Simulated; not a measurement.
MoP (WC type, space group P-6m2)

```xyz
2
Lattice="3.2350 0.0000 0.0000 -1.6175 2.8016 0.0000 0.0000 0.0000 3.1816" Properties=species:S:1:pos:R:3 pbc="T T T"
Mo     0.0000     0.0000     0.0000
P      1.6175     0.9339     1.5908
```

The slice is a (-1 1 0 0) plane (indices of the conventional cell) through the point (0.667, 0.333, 0.500) (fractional), spanned by u = [001] and v = [110] in vectors of this cell: u (3.18 Å) and v (3.23 Å, at 90° to u). It covers one period; positions are fractions (u, v).

Level of theory: r2SCAN (plane waves to 500 eV, PAW, scalar-relativistic). k mesh 17×17×15. These are valence fields of a PAW run, semicore shells included where kept as valence: close to a nucleus they are smooth pseudo fields. MoP is run without spin polarisation. MoP was relaxed with its symmetry unable to fall.

Sketch the electrostatic potential energy of an electron, from the cell's mean on this plane as a map.


```
|xxxxxxxxxxxxxxxx--**%%@@@@@@%%**--xxxxxxxxxxxxxx|
|xxxxxxxxxxxxxxxx--**%%%%%%%%%%**--xxxxxxxxxxxxxx|
|xxxxxxxxxxxxxx..==**##%%%%%%##**==..xxxxxxxxxxxx|
|xxxxxxxxxxxxxx::++**##########**++::xxxxxxxxxxxx|
|xxxxxxxxxxxx..==++**************++==..xxxxxxxxxx|
|xxxxxxxxxx..--==++++==========++++==--..xxxxxxxx|
|xxxxxx..::========--::......::--========::..xxxx|
|----==++++++++==--..          ..--==++++++++==--|
|########****++--..              ..--++****######|
|%%%%%%%%##**==::      xxxxxx      ::==**##%%%%%%|
|@@@@@@%%##**==..    xxxxxxxxxx    ..==**##%%@@@@|
|@@@@@@%%##**==..    xxxxxxxxxx    ..==**##%%@@@@|
|@@@@@@%%##**==..    xxxxxxxxxx    ..==**##%%@@@@|
|%%%%%%%%##**==::      xxxxxx      ::==**##%%%%%%|
|########****++--..              ..--++****######|
|----==++++++++==--..          ..--==++++++++==--|
|xxxxxx..::========--::......::--========::..xxxx|
|xxxxxxxxxx..--==++++==========++++==--..xxxxxxxx|
|xxxxxxxxxxxx..==++**************++==..xxxxxxxxxx|
|xxxxxxxxxxxxxx::++**##########**++::xxxxxxxxxxxx|
|xxxxxxxxxxxxxx..==**##%%%%%%##**==..xxxxxxxxxxxx|
|xxxxxxxxxxxxxxxx--**%%%%%%%%%%**--xxxxxxxxxxxxxx|
|xxxxxxxxxxxxxxxx--**%%@@@@@@%%**--xxxxxxxxxxxxxx|
|xxxxxxxxxxxxxxxx--**%%@@@@@@%%**--xxxxxxxxxxxxxx|
```
Scale: ten equal steps from 4.00 (start of ' ') to 12.61 (end of '@'), in the order ' .:-=+*#%@'. Values: electrostatic potential energy of an electron, from the cell's mean, in eV. The map has 24 points along u (two characters each, u = 0 at the left) and 24 along v (v = 0 in the bottom row). Points within 1 Å of a nucleus are blanked (x), as the pseudised field means little there. Values under 4 eV are set to 4. The zero, the cell's mean, hangs on the PAW cores.
